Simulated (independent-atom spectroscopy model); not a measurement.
# X-ray reflectivity of VO₂ / Be / InP

Calculated: specular X-ray reflectivity by Parratt recursion with Névot-Croce roughness and Henke factors; no beam divergence or background; θ is the grazing angle of incidence, not 2θ. Photon energy 6930.3 eV; layers from the top.

| layer | density (g/cm³) | thickness (nm) | roughness of its top (nm) |
| --- | --- | --- | --- |
| VO₂ | 4.53 | 20.2 | 0.84 |
| Be | 1.76 | 26.2 | 0.33 |
| InP | 4.81 | substrate | 0.43 |

(θ (°), log₁₀ R): (0.070, -0.01), (0.090, -0.02), (0.110, -0.02), (0.130, -0.03), (0.150, -0.03), (0.170, -0.04), (0.190, -0.04), (0.210, -0.05), (0.230, -0.06), (0.250, -0.10), (0.270, -0.08), (0.290, -0.10), (0.310, -0.15), (0.330, -0.32), (0.350, -0.22), (0.370, -0.36), (0.390, -0.81), (0.410, -1.83), (0.430, -1.27), (0.450, -1.41), (0.470, -1.92), (0.490, -1.43), (0.510, -1.15), (0.530, -1.18), (0.550, -1.48), (0.570, -2.24), (0.590, -3.02), (0.610, -2.25), (0.630, -2.29), (0.650, -2.95), (0.670, -2.66), (0.690, -2.04), (0.710, -1.83), (0.730, -1.88), (0.750, -2.17), (0.770, -2.81), (0.790, -3.41), (0.810, -2.91), (0.830, -2.89), (0.850, -3.49), (0.870, -3.85), (0.890, -2.81), (0.910, -2.48), (0.930, -2.44), (0.950, -2.61), (0.970, -3.04), (0.990, -3.54), (1.010, -3.27), (1.030, -3.10), (1.050, -3.22)

The reflectivity stays below one half from 0.37° on. Away from its ends the grid shows 8 minima deeper than 0.02 in log₁₀ R, and log₁₀ R is -3.2 at 1.05°.
